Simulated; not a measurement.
### Question
Each is relaxed and computed with DFT-r²SCAN with PAW potentials. Which is the only metal?
A. InF3, R-3c (In on 6b, F on 18e)
B. BP, Pm-3n (B on 6d, P on 6c)
C. ZnS, NiAs type
D. InP, NiAs type

### Answer
D, InP, NiAs type. InP: metal; ZnS: gap 0.82 eV (indirect); InF3: gap 5.13 eV (indirect); BP: gap 0.64 eV (indirect). Typed or built starts, not in the databases checked: InP, NiAs type; ZnS, NiAs type; BP, Pm-3n (B on 6d, P on 6c). Not the usual ambient phase: InP, NiAs type; ZnS, NiAs type; BP, Pm-3n (B on 6d, P on 6c). Standing as an ambient phase not checked: InF3, R-3c (In on 6b, F on 18e). All cells were relaxed under the symmetry of their starts (and spin orders); stability against distortions was not tested throughout. Scalar-relativistic: spin–orbit coupling is off unless named, which matters more the heavier the elements.

Potentials: the earlier of the program's two PAW sets. The files were generated under PBE; for other functionals the program regenerates the frozen cores, and for LDA and PBEsol the local potential too.
